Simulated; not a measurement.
Input and command of a calculation (plane waves; scalar-relativistic PAW potentials unless the input names others):

```yaml
crystal:
  lattice:
    - [-1.49979974, -4.49939922, -4.37780393]
    - [4.49939922, -1.49979974, 4.37780393]
    - [-4.49939922, 1.49979974, 4.37780393]
  atoms:
    - { symbol: Hg, position: [0.6118112955, 0.5252491919, 0.3258699225] }
    - { symbol: Hg, position: [0.3993792695, 0.7134378965, 0.9252491919] }
    - { symbol: Hg, position: [-0.0118112955, 0.114058627, 0.1134378965] }
    - { symbol: Hg, position: [0.2006207305, 0.9258699225, 0.514058627] }
    - { symbol: Hg, position: [0.8, 0.2, 0.6] }
    - { symbol: Hg, position: [0.6118112955, 0.285941373, 0.0865621035] }
    - { symbol: Hg, position: [0.3993792695, 0.4741300775, 0.685941373] }
    - { symbol: Hg, position: [-0.0118112955, 0.8747508081, 0.8741300775] }
    - { symbol: Hg, position: [0.2006207305, 0.6865621035, 0.2747508081] }
    - { symbol: F, position: [0.3829114344, 0.9109391573, 0.1088819136] }
    - { symbol: F, position: [0.2170885656, 0.1259704792, 0.7280277229] }
    - { symbol: F, position: [0.0020572436, 0.3280277229, 0.3109391573] }
    - { symbol: F, position: [0.5979427564, 0.7088819136, 0.5259704792] }
    - { symbol: F, position: [0.8, 0.5603468282, 0.9603468282] }
    - { symbol: F, position: [0.3829114344, 0.2740295208, 0.4719722771] }
    - { symbol: F, position: [0.2170885656, 0.4890608427, 0.0911180864] }
    - { symbol: F, position: [0.0020572436, 0.6911180864, 0.6740295208] }
    - { symbol: F, position: [0.5979427564, 0.0719722771, 0.8890608427] }
    - { symbol: F, position: [0.8, 0.8396531718, 0.2396531718] }
basis:
  ecutwfc: 420
kpoints:
  mp_grid: { grid: [4, 4, 4] }
hamiltonian:
  xc: pbe
  dispersion: d3bj
scf:
  occupations: { method: gaussian, width: 0.05 }
  max_iter: 75
output:
  forces: true
  eigenvalues: true
  stress: true
```

```bash
dft run input.yaml --threads 4 --pin off --max-ram 9216MiB --backend cpu --events-out ev --progress --plain --runs-dir out
```

Abridged log:
```
Basis set: ecut = 420 eV, 3879 PW (Γ), exchange–correlation on 90×90×90 points (8 copies of the dense FFT grid, shifted against one another)
Bands: 150, of which v1, the nominal top of the filled ones, is band 125 counted from 1 (124 counted from 0)
Symmetry: 8 space group operations
k-points: 14 of 64
SCF iter   1: F=—  HF=-132350.818638 eV  |F-HF|=—  |Δ(HF+E_count)|=         —  Δρ=2.08e-2  dr2=1.54e0  ethr=1.77e-3  ⟨swp⟩=5.5  Hψ=7869  notcnv=0  defer=71
SCF iter   2: F=—  HF=-132350.662461 eV  |F-HF|=—  |Δ(HF+E_count)|=   1.56e-1  Δρ=1.96e-2  dr2=8.96e-1  ethr=6.15e-4  ⟨swp⟩=2.9  Hψ=3648  notcnv=0  defer=271
SCF iter   3: F=—  HF=-132350.387557 eV  |F-HF|=—  |Δ(HF+E_count)|=   2.75e-1  Δρ=4.27e-3  dr2=6.18e-2  ethr=3.58e-4  ⟨swp⟩=2.0  Hψ=3360  notcnv=0  defer=201
automatic band count: iteration 3 solves 145 bands in place of 150: the levels show a gap, and the empty bands left out lie too high to hold charge; the band table lists the bands solved (type scf.n_extra_bands for more)
SCF iter   4: F=—  HF=-132350.370531 eV  |F-HF|=—  |Δ(HF+E_count)|=   1.70e-2  Δρ=1.60e-3  dr2=5.54e-3  ethr=2.47e-5  ⟨swp⟩=2.0  Hψ=3275  notcnv=0  defer=202
SCF iter   5: F=—  HF=-132350.369384 eV  |F-HF|=—  |Δ(HF+E_count)|=   1.15e-3  Δρ=4.12e-4  dr2=2.91e-4  ethr=2.22e-6  ⟨swp⟩=2.1  Hψ=2985  notcnv=0  defer=202
SCF iter   6: F=—  HF=-132350.369363 eV  |F-HF|=—  |Δ(HF+E_count)|=   2.10e-5  Δρ=1.55e-4  dr2=1.04e-4  ethr=1.16e-7  ⟨swp⟩=2.0  Hψ=2965  notcnv=0  defer=202
SCF iter   7: F=—  HF=-132350.369320 eV  |F-HF|=—  |Δ(HF+E_count)|=   4.28e-5  Δρ=8.49e-5  dr2=1.18e-5  ethr=4.17e-8  ⟨swp⟩=2.0  Hψ=2937  notcnv=0  defer=202
SCF iter   8: F=—  HF=-132350.369718 eV  |F-HF|=—  |Δ(HF+E_count)|=   3.98e-4  Δρ=2.08e-5  dr2=7.68e-7  ethr=4.72e-9  ⟨swp⟩=2.0  Hψ=2965  notcnv=0  defer=202
SCF iter   9: F=-132350.369718 eV  HF=-132350.369718 eV  |F-HF|=1.02e-8  |Δ(HF+E_count)|=   1.19e-7  Δρ=5.18e-6  dr2=2.66e-8  ethr=4.00e-11  ⟨swp⟩=10.6  Hψ=8916  notcnv=0
SCF 1 converged in 9 iterations: F = -132350.369718 eV  dr2 = 2.66e-8
SCF converged after 9 iterations
Free energy (F): -132350.369718 eV
Harris-Foulkes:  -132350.369718 eV  (|F-HF|=1.02e-8)
Internal energy: -132350.363372 eV  (E = F + TS)
E sigma→0 (E₀):  -132350.366545 eV
Entropy (-TS):   -0.006346 eV (-0.334 meV/atom)
Fermi energy:    20.640966 eV
  E_disp       = -6.658685  (pairwise vdW)
--- Forces (eV/Å), atoms counted from 1 ---
  atom   1  Hg    -0.88716749     0.95662336    -1.37399357
  atom   2  Hg     0.95662336     0.88716749    -1.37399357
  atom   3  Hg     0.88716749    -0.95662336    -1.37399357
  atom   4  Hg    -0.95662336    -0.88716749    -1.37399357
  atom   5  Hg     0.00000000     0.00000000     0.00000000
  atom   6  Hg    -0.88716749     0.95662336     1.37399357
  atom   7  Hg     0.95662336     0.88716749     1.37399357
  atom   8  Hg     0.88716749    -0.95662336     1.37399357
  atom   9  Hg    -0.95662336    -0.88716749     1.37399357
  atom  10  F     -0.47240965    -2.35719596     9.64433534
  atom  11  F      0.47240965     2.35719596     9.64433534
  atom  12  F     -2.35719596     0.47240965     9.64433534
  atom  13  F      2.35719596    -0.47240965     9.64433534
  atom  14  F      0.00000000     0.00000000    -2.70609420
  atom  15  F     -0.47240965    -2.35719596    -9.64433534
  atom  16  F      0.47240965     2.35719596    -9.64433534
  atom  17  F     -2.35719596     0.47240965    -9.64433534
  atom  18  F      2.35719596    -0.47240965    -9.64433534
  atom  19  F      0.00000000     0.00000000     2.70609420
--- Stress (GPa, compression-positive) ---
      118.423504       0.000000       0.000000
        0.000000     118.423504       0.000000
        0.000000       0.000000     301.701443
  P = ⅓ Tr σ = 179.5162 GPa (1795.162 kbar)
```

Problem. The run was meant for a cell not far from equilibrium. What is wrong with this input?

Solution. The fault is a lattice far too small (lattice vectors times 0.800). Setting it back cures it. The run converged all the same, with an energy at zero smearing 2.7 eV/atom above the reference's, pressure 179.52 GPa, largest force 9.939 eV/Å, no gap on the mesh, so convergence alone doesn't show that an input is right. A reference run of the cell with lattice vectors -1.8747 -5.6242 -5.4723; 5.6242 -1.8747 5.4723; -5.6242 1.8747 5.4723 Å and the atoms in their places converged, and the end of its own relaxation has pressure -2.88 GPa, largest force 0.011 eV/Å, no gap on the mesh (its cell was held, or driven to that pressure on purpose).

Time: 9.2 s on 4 threads of Arm Neoverse V1, on a shared host, peak memory 0.99 GiB.